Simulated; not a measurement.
Suppose Ge₃Pt₂ takes space group P6/mmm (No. 191), with Ge on 3f; Pt on 2d.

These are results of DFT PBE, scalar-relativistic, plane waves, PAW, not measurements. Cutoff 420 eV, Γ-centred mesh, Gaussian smearing, no spin polarisation.

Energies over the elements count from the elements' standard structures at the same level, with no fitted energy shifts.

**Question.** Which cell and coordinates does it relax to?

**Answer.**

Space group P6/mmm (No. 191). a = 7.005 Å, b = 7.005 Å, c = 3.186 Å, α = 90.00°, β = 90.00°, γ = 120.00°
```
atom  site  symmetry       x       y       z
  Ge    3f       mmm  0.5000  0.0000  0.0000
  Pt    2d      -6m2  0.3333  0.6667  0.5000
```

Ge has 4 Pt at 2.57 Å; around Pt lie 6 Ge at 2.57 Å and 2 Pt at 3.19 Å. Another local minimum with the same sites may exist.

**Question.** And its energy and gap?

**Answer.** The energy over the elements is +0.10 eV/atom and the gap on the 6×6×12 mesh of the 5-atom cell is 0 eV (a metal). A positive value: parting into the elements would lower its energy.

The last run used Gaussian smearing of 0.10 eV. These runs have no spin–orbit coupling, which can matter for Pt. Symmetry constrained the relaxation, so the result can be a saddle point. Another cell of Ge3Pt2 relaxed alike, in P-4m2, lies 0.37 eV/atom lower, so this cell isn't the stable form at this level.

Wall time of the runs with 5 atoms in the input, where recorded: PBE single point, 4.4 s; PBE cell relaxation (4 runs), 15 s to 2.9 min each. They ran on one thread of Intel Xeon Platinum 8259CL (Skylake/Cascade Lake). This isn't a like-for-like benchmark. The hosts were shared, and the program was a development build.
